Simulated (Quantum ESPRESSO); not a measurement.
```
CELL_PARAMETERS angstrom
      3.28659     0.00000     0.00000
     -1.64329     2.84627     0.00000
      0.00000     0.00000    16.30000
ATOMIC_POSITIONS crystal
  Se 0.33333 0.66667 0.89661
  Se 0.33333 0.66667 0.10339
  W  0.66667 0.33333 0.00000
```

The layer was cut from Materials Project entry mp-1821 and relaxed with PBE+D3(BJ) in a cell 16.3 Å high, with the Coulomb interaction truncated along z.

Question: What does PBE (stringent potentials; pw.x of Quantum ESPRESSO, ONCV potentials, no spin-orbit coupling) give for the electronic structure near the Fermi level?

Answer: The PBE gap is indirect, 1.65 eV, from K to 46 % of the way from K to Γ; the smallest direct gap is 1.67 eV. The valence-band maximum lies 5.04 eV below the vacuum level. Spin-orbit coupling is left out, which matters for elements this heavy: edges can move by tenths of an eV.
